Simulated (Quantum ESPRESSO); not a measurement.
How field gradients follow strain in BaHI (P4/nmm)

```yaml
crystal:
  lattice:
    - [4.77581, 0.00000, 0.00000]
    - [0.00000, 4.77581, 0.00000]
    - [0.00000, 0.00000, 7.80023]
  atoms:
    - { symbol: Ba, position: [0.50000, 0.00000, 0.82690] }
    - { symbol: Ba, position: [0.00000, 0.50000, 0.17310] }
    - { symbol: H, position: [0.50000, 0.50000, 0.00000] }
    - { symbol: H, position: [0.00000, 0.00000, 0.00000] }
    - { symbol: I, position: [0.00000, 0.50000, 0.65957] }
    - { symbol: I, position: [0.50000, 0.00000, 0.34043] }
```
The geometry is a computed Materials Project entry, not a measured one. It is BaHI in P4/nmm; whether this form has been observed was not checked. Stability against distortions was not tested.

Isotropic strain: all lattice vectors are scaled together, so the volume changes by about three times as much; fractional positions kept.

Method: field gradients by PBE PAW (JTH datasets; density from pw.x of a modified build of Quantum ESPRESSO, gradients reconstructed from it by a script), 30 Ha, k-mesh 5×5×3 through Γ. Values are those of the named site's first atom. Cores are frozen. Against all-electron runs on small test molecules, this scheme's |Vzz| missed by −3 to +1 % on H. Ba, I had no test against all-electron runs. Spin–orbit coupling is left out, a limit on Ba, I.

| lattice scale factor | Vzz Ba (a.u.) | Vzz I (a.u.) |
|---|---|---|
| 0.98 | 0.473 | 0.139 |
| 1 | 0.446 | 0.105 |
| 1.02 | 0.422 | 0.073 |
